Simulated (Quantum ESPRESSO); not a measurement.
Field gradients of Y2MgSe4 from the PAW reconstruction of the field gradient on a scalar-relativistic PBE ground state (a modified build of Quantum ESPRESSO, JTH datasets). The input of pw.x:

```
&CONTROL
  calculation = 'scf'
  prefix = 'x'
  pseudo_dir = './pseudo'
  outdir = './out'
  tprnfor = .true.
/
&SYSTEM
  ibrav = 0
  nat = 14
  ntyp = 3
  ecutwfc = 40
  ecutrho = 160
  occupations = 'fixed'
  nbnd = 60
/
&ELECTRONS
  conv_thr = 1e-11
/
ATOMIC_SPECIES
Y 88.906 Y.GGA_PBE-JTH.UPF
Mg 24.305 Mg.GGA_PBE-JTH.UPF
Se 78.971 Se.GGA_PBE-JTH.UPF
CELL_PARAMETERS angstrom
    0.000000000000     5.817770000000     5.817770000000
    5.817770000000     0.000000000000     5.817770000000
    5.817770000000     5.817770000000     0.000000000000
ATOMIC_POSITIONS crystal
Y      0.625000000000     0.125000000000     0.625000000000
Y      0.625000000000     0.625000000000     0.625000000000
Y      0.125000000000     0.625000000000     0.625000000000
Y      0.625000000000     0.625000000000     0.125000000000
Mg     0.250000000000     0.250000000000     0.250000000000
Mg     0.000000000000     0.000000000000     0.000000000000
Se     0.870520000000     0.870520000000     0.388440000000
Se     0.379480000000     0.861560000000     0.379480000000
Se     0.870520000000     0.870520000000     0.870520000000
Se     0.861560000000     0.379480000000     0.379480000000
Se     0.870520000000     0.388440000000     0.870520000000
Se     0.379480000000     0.379480000000     0.861560000000
Se     0.388440000000     0.870520000000     0.870520000000
Se     0.379480000000     0.379480000000     0.379480000000
K_POINTS automatic
4 4 4 0 0 0
```
The geometry is a computed Materials Project entry, not a measured one. It is Y2MgSe4 in Fd-3m; whether this form has been observed was not checked. Stability against distortions was not tested. The run has no spin polarisation.

Vzz is the sum of three terms, each taken along its main axis: the smooth valence density, the ions (nucleus and frozen core) with the augmentation charges of all other spheres, and the all-electron minus smooth density in the atom's own sphere. The split hangs on the datasets.  Cores are frozen. Y, Se had no test against all-electron runs.

```
site                               smooth valence density  ions and other spheres  own sphere  Vzz (a.u.)
---------------------------------  ----------------------  ----------------------  ----------  ----------
Y (atoms 1, 2, 3, 4)                               -0.125                   0.127           …           …
Se (atoms 7, 8, 9, 10, 11, 12, …)                  -0.023                   0.040           …           …
```

Question: Some entries are withheld; supply them.

Answer: 
- Y (atoms 1, 2, 3, 4), own sphere: 0.075
- Y (atoms 1, 2, 3, 4), Vzz (a.u.): 0.077
- Se (atoms 7, 8, 9, 10, 11, 12, …), own sphere: 0.737
- Se (atoms 7, 8, 9, 10, 11, 12, …), Vzz (a.u.): 0.753
